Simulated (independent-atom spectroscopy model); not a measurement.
**Microprobe k-ratios of NaSr₄B₃N₆**

Material: NaSr₄B₃N₆, density 3.754 g/cm³ (from a cell in the Crystallography Open Database). k-ratios are calculated against notional pure-element standards by Monte Carlo with 8000 tracks; absorption is included, secondary fluorescence is not, and H to Be give no line. Absorption of lines under 1 keV comes from tables that are poor there, so their k-ratios are uncertain by tens of per cent; lines near an edge of the matrix are ill-defined too.

Beam 5 keV at normal incidence, take-off angle 40°.

| line | mass share (%) | k-ratio | k / mass fraction | escaping fraction | mean depth (nm) |
| --- | --- | --- | --- | --- | --- |
| Na Kα | 4.7 | 0.0503 | 1.07 | 0.89 | 74 |
| Sr Lα | 71.5 | 0.612 | 0.86 | 0.97 | 63 |
| B Kα | 6.6 | 0.0432 | 0.65 | 0.40 | 87 |
| N Kα | 17.2 | 0.121 | 0.71 | 0.48 | 83 |

Run: 0.24 s of CPU time on 1 thread of Intel(R) Xeon(R) Processor @ 2.60GHz (shared host), peak memory 0.87 GiB. The time includes the standards where they had not yet been cached.
